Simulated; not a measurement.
# (Si,Pb) mixing in the structure of SiO₂

Computed with an electronic-structure code, DFT r2SCAN, scalar-relativistic, plane waves, PAW. (500 eV cutoff, 6×6×4 k-mesh, Gaussian smearing of 0.02 eV, no spin polarisation)

Reference structure (relaxed):

```
CELL_PARAMETERS angstrom
4.94878 0.00000 0.00000
0.00000 4.94878 0.00000
0.00000 0.00000 7.31785
ATOMIC_POSITIONS crystal
Si 0.00000 0.00000 0.00000
Si 0.50000 0.50000 0.50000
Si 0.00000 0.50000 0.25000
Si 0.50000 0.00000 0.75000
O 0.09746 0.25000 0.12500
O 0.59746 0.75000 0.62500
O 0.25000 0.59746 0.37500
O 0.75000 0.09746 0.87500
O 0.75000 0.40254 0.37500
O 0.25000 0.90254 0.87500
O 0.90254 0.75000 0.12500
O 0.40254 0.25000 0.62500
```

Pb takes some of the 4 Si sites (atoms counted from 1 in the order above); cell and atoms are relaxed within the symmetry of each ordered start. The mixing energy is per mixed site over the two end members in this structure and cell, which needn't be the stable phases, so a gain doesn't show that the mixture is stable. These are small ordered cells, not random alloys. Gaps are generalised Kohn–Sham gaps, read on the k-mesh where the zone wasn't searched.

Spin-orbit coupling is left out, which matters for the bands and energies of heavy elements.

End members: SiO2 at 14.93 Å³/atom and PbO2 at 21.19 Å³/atom.

Q: Do Si and Pb mix with a gain or a cost in energy here?

A: With a cost in all cells computed: 142.7 meV/site at x = 0.250 (sites 4), 96.0 meV/site at x = 0.500 (sites 3 4), 147.2 meV/site at x = 0.500 (sites 1 3), 113.0 meV/site at x = 0.750 (sites 1 3 4).

Q: How well does Vegard's rule hold for the volume?

A: The excess over the straight line is -2.95 % at x = 0.250, -1.00 % at x = 0.500, -2.22 % at x = 0.500, +4.79 % at x = 0.750.

Cost: 6 runs of about 61 core-minutes in all, on Intel Xeon Platinum 8488C (Sapphire Rapids) (shared hosts).